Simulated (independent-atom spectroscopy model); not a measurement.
# X-ray reflectivity of AlN / Si

Simulated: specular X-ray reflectivity by Parratt recursion with Névot-Croce roughness and Henke factors; no beam divergence or background; θ is the grazing angle of incidence, not 2θ. Photon energy 8047.8 eV; layers from the top.

| layer | density (g/cm³) | thickness (nm) | roughness of its top (nm) |
| --- | --- | --- | --- |
| AlN | 2.85 | 5.27 | 0.92 |
| Si | 2.33 | substrate | 0.37 |

| θ (°) | log₁₀ R |
| --- | --- |
| 0.1 | -0.01 |
| 0.15 | -0.01 |
| 0.2 | -0.03 |
| 0.25 | -0.73 |
| 0.3 | -1.22 |
| 0.35 | -1.56 |
| 0.4 | -1.84 |
| 0.45 | -2.09 |
| 0.5 | -2.34 |
| 0.55 | -2.59 |
| 0.6 | -2.83 |
| 0.65 | -3.09 |
| 0.7 | -3.36 |
| 0.75 | -3.63 |
| 0.8 | -3.89 |
| 0.85 | -4.13 |
| 0.9 | -4.30 |
| 0.95 | -4.41 |
| 1 | -4.46 |
| 1.05 | -4.51 |
| 1.1 | -4.56 |
| 1.15 | -4.62 |
| 1.2 | -4.71 |
| 1.25 | -4.83 |
| 1.3 | -4.97 |
| 1.35 | -5.13 |
| 1.4 | -5.33 |
| 1.45 | -5.57 |
| 1.5 | -5.86 |
| 1.55 | -6.23 |
| 1.6 | -6.74 |
| 1.65 | -7.53 |
| 1.7 | -7.77 |
| 1.75 | -7.17 |
| 1.8 | -6.88 |
| 1.85 | -6.74 |
| 1.9 | -6.68 |
| 1.95 | -6.67 |
| 2 | -6.70 |
| 2.05 | -6.76 |
| 2.1 | -6.85 |
| 2.15 | -6.95 |
| 2.2 | -7.06 |
| 2.25 | -7.18 |
| 2.3 | -7.30 |
| 2.35 | -7.41 |
| 2.4 | -7.50 |
| 2.45 | -7.58 |
| 2.5 | -7.64 |
| 2.55 | -7.70 |
| 2.6 | -7.74 |
| 2.65 | -7.79 |
| 2.7 | -7.84 |
| 2.75 | -7.90 |
| 2.8 | -7.96 |
| 2.85 | -8.02 |
| 2.9 | -8.09 |
| 2.95 | -8.15 |
| 3 | -8.22 |
| 3.05 | -8.29 |

The reflectivity stays below one half from 0.25° on. Away from its ends the grid shows 1 minimum deeper than 0.02 in log₁₀ R, and log₁₀ R is -8.3 at 3.05°.
